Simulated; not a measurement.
Relaxed-ion elastic tensor of MgSe (wurtzite, P6_3mc) in GPa (Voigt order), plane-wave PAW LDA; density 3.39 g/cm³, 25.30 Å³ per atom.

```
72.9  43.6  37.8   0.0   0.0   0.0
43.6  72.9  37.8   0.0   0.0   0.0
37.8  37.8  72.6   0.0   0.0   0.0
 0.0   0.0   0.0  14.1   0.0   0.0
 0.0   0.0   0.0   0.0  14.1   0.0
 0.0   0.0   0.0   0.0   0.0  14.7
```

Problem. Is the crystal mechanically stable?

Solution. Yes: the smallest eigenvalue of C is 14.1 GPa.

Problem. Work out the Voigt, Reuss and Hill averages.

Solution. K_V = 50.8, K_R = 50.7, K_H = 50.7; G_V = 15.2, G_R = 15.0, G_H = 15.1 GPa.

Problem. Give Young's modulus, Poisson's ratio, Pugh's ratio and the universal anisotropy index.

Solution. E = 9KG/(3K + G) = 41.3 GPa; ν = 0.36; K/G = 3.35 (ductile by the Pugh limit of 1.75); A_U = 5G_V/G_R + K_V/K_R − 6 = 0.05.

Problem. Estimate the sound speeds and the Debye temperature.

Solution. v_l = √((K + 4G/3)/ρ) = 4570 m/s, v_t = √(G/ρ) = 2110 m/s, mean 2380 m/s; Θ = (h/k)(3n/4πV)^(1/3) v_m = 241 K.

Problem. Solve the Christoffel equation for the three sound speeds along x, y, z.

Solution. Eigenvalues of C_ijkl n_j n_l equal ρv² (piezoelectric stiffening left out). In km/s, slowest first: x 2.04, 2.08, 4.64; y 2.04, 2.08, 4.64; z 2.04, 2.04, 4.63.

Problem. How much does each axis shrink under pressure?

Solution. Linear compressibilities β_i = Σ_j S_ij (j = 1 to 3): x 6.2, y 6.2, z 7.3 per TPa.

The workflow started from a Materials Project entry (that database holds measured and hypothetical structures alike); the Crystallography Open Database copy checked does not list it. COD files the formula under space group No. 225. Whether it is the stable phase at ambient conditions was not checked. The cell was relaxed with LDA under the symmetry of its start; its stability against distortions is not shown here.

Potentials: the earlier of the program's two PAW sets. The files were generated under PBE; for other functionals the program regenerates the frozen cores, and for LDA and PBEsol the local potential too.
